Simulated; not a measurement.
# Formation energy of AcTl3 (AuCu3-type structure)

Method: PBEsol, scalar-relativistic; no spin polarisation; PAW, 600 eV, 6×6×6 k-mesh, Gaussian smearing of 0.05 eV. The datasets are the program's generated set soft_2.

The structure was built from a prototype; whether the compound forms in it isn't claimed.

It takes space group Pm-3m (No. 221, cubic). The conventional cell has a = 4.910 Å, b = 4.910 Å, c = 4.910 Å, α = 90.00°, β = 90.00°, γ = 90.00°. Around Ac (site symmetry m-3m) lie 12 Tl at 3.47 Å. Tl (site symmetry 4/mmm) is surrounded by 4 Ac at 3.47 Å and 8 Tl at 3.47 Å. (Neighbours are counted to 15 % beyond the shortest distance.)

The elements were computed in their standard states with the same datasets, cutoff and functional (metals past bismuth relaxed, though not below 94.5 % of their measured volumes, the rest of the way estimated from pressure and bulk modulus). Absolute energies hang on the potentials; compare differences alone.

Energy of the relaxed cell (4 atoms, smearing extrapolated to zero): -49746.882 eV. Elements, in eV/atom: Ac -15858.377, Tl -11295.674.

Problem. What is the formation energy?

Solution. [-49746.882 − (1 × -15858.377 + 3 × -11295.674)] / 4 = -0.37 eV/atom, or -36 kJ per mole of atoms.

The value is for 0 K, without zero-point energy. A negative value shows stability against the elements alone, not against other compounds or structures.

No spin–orbit coupling, a notable omission for heavy elements.

Cost: 5 of the runs behind this (PBEsol single point; inputs of 4 atoms) took 2.4 to 8.4 s of wall time each (median 2.6 s), on 4 threads (processor not recorded). The program was a development build.
